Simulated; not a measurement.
LaNbN₃:
```xyz
10
Lattice="2.8930 1.6702 4.6928 -2.8930 1.6702 4.6928 0.0000 -3.3405 4.6928" Properties=species:S:1:pos:R:3 pbc="T T T"
La     0.0000     0.0000     7.5494
La     0.0000     0.0000     0.5102
Nb     0.0000     0.0000    11.1053
Nb     0.0000     0.0000     4.0661
N      2.5223    -0.0212     7.7742
N     -1.2428     2.1950     7.7742
N     -1.2795    -2.1737     7.7742
N     -1.6134    -0.5035     5.4278
N      0.3707     1.6490     5.4278
N      1.2428    -1.1455     5.4278
```
The run is spin-polarised; directions of the spins, atom by atom: 0 0 0 0 ↑ ↑ ↑ ↑ ↑ ↑.

Relaxed with r²SCAN. Special points in fractions of this cell's reciprocal vectors: Γ (0.000, 0.000, 0.000); T (0.500, 0.500, 0.500); H2 (0.749, 0.251, 0.500); H0 (0.500, -0.251, 0.251); L (0.500, 0.000, 0.000); S0 (0.376, -0.376, 0.000); S2 (0.624, 0.000, 0.376); F (0.500, 0.000, 0.500).

Q: List the band energies nearest the Fermi level at these points for the unnamed program at the r²SCAN level (PAW).

A: In eV from the Fermi level; about four levels below and three above (degenerate sets whole), none deeper than 8.9 eV; points with the same levels are listed once.

| k | below | above |
|---|---|---|
| Γ ↑ | -0.79 -0.79 -0.35 -0.35 -0.22 | 1.93 1.93 2.34 |
| T ↑ | -1.09 -1.09 -1.09 -1.09 -0.94 -0.94 | 3.46 3.46 3.46 3.46 |
| H2 ↑ | -0.75 -0.75 -0.53 -0.53 | 2.97 2.97 3.70 3.70 |
| L ↑ | -0.90 -0.90 -0.38 -0.38 | 2.83 2.83 3.53 3.53 |
| S0 ↑ | -1.12 -0.89 -0.49 -0.16 | 2.40 3.31 3.55 |
| F ↑ | -0.93 -0.68 -0.33 -0.09 | 2.17 3.40 3.75 |
| Γ ↓ | -0.79 -0.34 -0.19 -0.19 | 0.28 0.28 0.42 |
| T ↓ | -0.44 -0.44 -0.44 -0.44 -0.20 -0.20 | 3.51 3.51 3.51 3.51 |
| H2 ↓ | -0.73 -0.73 -0.25 -0.25 | 0.18 0.18 3.03 3.03 |
| L ↓ | -0.45 -0.45 -0.21 -0.21 | 0.35 0.35 2.84 2.84 |
| S0 ↓ | -0.83 -0.57 -0.48 -0.40 | 0.12 0.61 2.40 |
| F ↓ | -0.74 -0.58 -0.48 -0.26 | 0.27 0.69 2.21 |

Space group R3c. The start of the workflow was typed in or built on a structure type; neither database checked (COD, Materials Project) lists it. Whether it is the stable phase at ambient conditions was not checked. The r²SCAN relaxation kept the symmetry of its start; whether a distortion lowers the energy is not shown. Magnetic state: ferromagnetic order of the N moments, with small opposite moments on Nb; not a proven ground state. Other orbital occupations within this spin state were not tried. No Hubbard U is applied. Scalar-relativistic: spin–orbit coupling is off unless named, which matters more the heavier the elements.

Potentials: the earlier of the program's two PAW sets.
